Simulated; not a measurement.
# A decomposition energy, worked out: CaI3

Level of theory: DFT PBE, scalar-relativistic, plane waves, PAW. All cells share a 420 eV cutoff and Γ-centred k meshes spaced at most about 0.3 Å⁻¹ (about 0.25 or finer for metals, 2π included). No spin polarisation.

Formation energies are uncorrected and refer to the elements' standard structures at the same level.

All energies are static (0 K, no zero-point motion). No dispersion correction is applied, so the spacing and binding between layers, chains or molecules are poorly described (CaI3 P4/mmm, CaI2 P-3m1). Spin–orbit coupling, which can matter for I, is left out. In CaI3 P4/mmm an odd number of electrons in the primitive cell allows no gap without spin; a larger cell or a magnetic state could open one. A magnetic state wasn't ruled out in cells without spin, among them CaI3 P4/mmm. The reference form of I is held partly by dispersion forces, which this level lacks.

A trial structure of CaI3 (reached from: random cell; relaxed: space group P4/mmm (No. 123), a = 4.478 Å, c = 10.654 Å) has a formation energy of -0.891 eV/atom. At its composition the lowest mixture among the elements and 1 reference phase computed alike (others may be missing) consists of these:

```tsv
phase	source	ΔE_f (eV/atom)
I2 (solid)	element	0.000
CaI2 (P-3m1)	Materials Project	-1.650
```

**Question.** Write the balanced decomposition and find its energy per atom, per formula unit and per mole of formula units.

**Answer.** Balancing Ca and I gives 2 CaI3 → I2 + 2 CaI2. The left side holds 8 atoms, and the products take 2/8 (I2) and 6/8 (CaI2) of them. The mixture therefore lies at 2/8 × (0.000) + 6/8 × (-1.650) = -1.238 eV/atom. The reaction energy is -1.238 − (-0.891) = -0.347 eV/atom. Times 4 atoms that is -1.388 eV per CaI3, and times 96.485 it is -134 kJ per mole of CaI3. Decomposition is downhill, so the trial structure is unstable against this mixture.
